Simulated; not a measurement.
RbTcO4 in space group I4_1/a (No. 88; Rb on 4a, Tc on 4b, O on 16f) under volume change, LDA (plane waves, PAW), shape and atoms relaxed at each volume.

```
V (Å³/atom)  E − E(relaxed) (meV/atom)  P (GPa)  gap on the k-mesh (eV)
-----------  -------------------------  -------  ----------------------
15.357                            15.9     3.72                    3.33
15.864                               ?        ?                       ?
16.370                               ?        ?                       ?
16.876                             0.0     0.00                    3.44
17.383                             1.3    -0.80                    3.47
17.889                             4.9    -1.45                    3.50
18.395                            10.3    -1.95                    3.53
```

**Question.** Fill in the missing entries.

**Answer.** 
- 16.370, E − E(relaxed) (meV/atom): 1.5
- 16.370, P (GPa): 0.98
- 16.370, gap on the k-mesh (eV): 3.41
- 15.864, E − E(relaxed) (meV/atom): 6.6
- 15.864, P (GPa): 2.22
- 15.864, gap on the k-mesh (eV): 3.37

**Question.** What does a third-order Birch–Murnaghan fit give for V₀, B₀ and B′?

**Answer.** V₀ = 16.88 Å³/atom, B₀ = 29.6 GPa, B′ = 6.1.

**Question.** How does the gap respond to pressure near equilibrium?

**Answer.** dE_g/d ln V ≈ 1.1 eV, so dE_g/dP = −(dE_g/d ln V)/B₀ ≈ -36 meV/GPa (for the gap sampled on this mesh).

The workflow started from a Materials Project entry (that database holds measured and hypothetical structures alike); the Crystallography Open Database copy checked does not list it. Whether it is the stable phase at ambient conditions was not checked. Symmetry was held in the LDA relaxation; whether a distortion lowers the energy is not shown. The run is not spin-polarised. Spin–orbit coupling is left out wherever it is not named.

Potentials: the later of the program's two PAW sets.
